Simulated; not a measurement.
NbN (rock salt, Fm-3m), the unnamed program at the PBEsol level (PAW), all energies at zero smearing, with the estimated change up to a 700 eV cutoff added, with one set of potentials and settings (totals compare only within such a set). Cell of 2 atoms (1 N, 1 Nb): -4876.252 eV.

```csv
element,reference phase,E (eV/atom)
N,"P2_13, 8 atoms in the cell",-378.4882
Nb,"Im-3m, 1 atoms in the cell",-4495.4542
```

Formation energy per atom, worked out: (-4876.252 − 1×(-378.4882) − 1×(-4495.4542))/2 = -1.155 eV/atom (-111 kJ per mol of atoms), at 0 K, without zero-point energy or fitted corrections.

The PBEsol relaxation kept the symmetry of its start. No spin polarisation was allowed. The references are the lowest solids computed at this level, not always the standard phases (solids in place of the gases).

Potentials: the later of the program's two PAW sets.
